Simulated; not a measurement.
## Is this B3Ru5 stable against decomposition?

These are results of DFT PBE, scalar-relativistic, plane waves, PAW, not measurements. All cells share a 420 eV cutoff and Γ-centred k meshes spaced about 0.3 Å⁻¹ or finer (0.25 for metals, 2π included). No spin polarisation.

The zero of energy is the elements' standard structures at the same level; no fitted shifts are applied.

Temperature and zero-point effects are left out. For metals, differences of a few meV/atom aren't resolved.

The competitors are the elements and 4 reference phases of this chemical system (from databases or known types: B2Ru, B3Ru2, B3Ru7, B8Ru11), relaxed at the same level; other known phases may be missing.

The candidate was reached from: a cell proposed by chemical analogy.

```yaml
crystal:
  lattice:
    - [2.83022, 0.00000, 0.00000]
    - [-1.41511, 2.45104, 0.00000]
    - [0.00000, 0.00000, 12.82828]
  atoms:
    - { symbol: B, position: [0.00000, 0.00000, 0.72645] }
    - { symbol: B, position: [0.00000, 0.00000, 0.50000] }
    - { symbol: B, position: [0.00000, 0.00000, 0.27355] }
    - { symbol: Ru, position: [0.66667, 0.33333, 0.83419] }
    - { symbol: Ru, position: [0.66667, 0.33333, 0.38814] }
    - { symbol: Ru, position: [0.66667, 0.33333, 0.61186] }
    - { symbol: Ru, position: [0.66667, 0.33333, 0.16581] }
    - { symbol: Ru, position: [0.00000, 0.00000, 0.00000] }
```

Problem. Where does it stand against these competitors?

Solution. Too close to call. Its formation energy is -0.201 eV/atom. The lowest competing mixture at this composition is this:

| phase | space group | source | share of atoms | ΔE_f (eV/atom) |
| --- | --- | --- | --- | --- |
| Ru | - | element | 0.3750 | 0.000 |
| B3Ru2 | P6_3/mmc (No. 194) | COD | 0.6250 | -0.330 |

The mixture lies at -0.206 eV/atom, and the candidate lies level with it within the noise.
